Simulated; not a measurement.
**How far is this HfS3 from the hull?**

Method: DFT PBE, scalar-relativistic, plane waves, PAW. All cells share a 420 eV cutoff and Γ-centred k meshes spaced at most about 0.3 Å⁻¹ (about 0.25 or finer for metals, 2π included). No spin polarisation.

Formation energies are uncorrected and refer to the elements' standard structures at the same level.

All energies are static (0 K, no zero-point motion). No dispersion correction is applied, so the spacing and binding between layers, chains or molecules are poorly described (P2_1/m), and this can change margins and order among such cells. These runs have no spin–orbit coupling, which can matter for Hf. The reference form of S is held partly by dispersion forces, which this level lacks.

The competitors are the elements and 4 reference phases of this chemical system (from databases or known types: Hf2S, HfS, HfS2, HfS3), relaxed at the same level; other known phases may be missing.

The candidate was reached from: random cell.

```
Hf S
1.0
     0.00000    3.21647    3.21647
     3.21647    0.00000    3.21647
     3.21647    3.21647    0.00000
Hf S
1 3
Direct
  0.50000 0.50000 0.50000
  0.25000 0.25000 0.25000
  0.00000 0.00000 0.00000
  0.75000 0.75000 0.75000
```

Question: Where does it stand against these competitors?

Answer: Not the lowest form: another structure of the same formula lies lower. Its formation energy is -0.257 eV/atom. The lowest competing phase at this composition is this:

```csv
phase,space group,source,share of atoms,ΔE_f (eV/atom)
HfS3,P2_1/m (No. 11),Materials Project,1.0000,-1.192
```

The candidate lies 0.93 eV/atom above this phase (0.94 eV/atom from unrounded values). The candidate matches no cell in the subsets of the Crystallography Open Database and the Materials Project at hand. The margin is far too high for a likely synthesis. It has the BiF3 (D0_3) type.
